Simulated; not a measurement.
GaAs in space group P4_2/mnm (No. 136; Ga on 4g, As on 4f) at seven volumes, plane-wave PAW PBEsol, shape and atoms relaxed at each. One row is withheld.

```csv
V (Å³/atom),P (GPa)
21.785,7.34
22.503,4.48
23.221,2.04
23.939,0.00
24.658,-1.74
25.376,?
26.094,-4.37
```

Question: Fit the shown pressures and predict the withheld one.

Answer: P = (3/2)B₀(x^(7/2) − x^(5/2))[1 + (3/4)(B′ − 4)(x − 1)] with x = (V₀/V)^(2/3). Least squares on the six rows gives V₀ = 23.938 Å³/atom, B₀ = 62.3 GPa, B′ = 4.75. At V = 25.376, x = 0.9619 and P = -3.16 GPa. The run itself gave -3.22 GPa.

The start of the workflow was typed in or built on a structure type; neither database checked (COD, Materials Project) lists it. It is not the phase usual at ambient conditions (space group No. 216). The cell was relaxed with PBEsol under the symmetry of its start; of distortions, only those at the zone centre were tested. The volume moved by 16 % from the start of the relaxation.

Potentials: the earlier of the program's two PAW sets. The files were generated under PBE; for other functionals the program regenerates the frozen cores, and for LDA and PBEsol the local potential too.
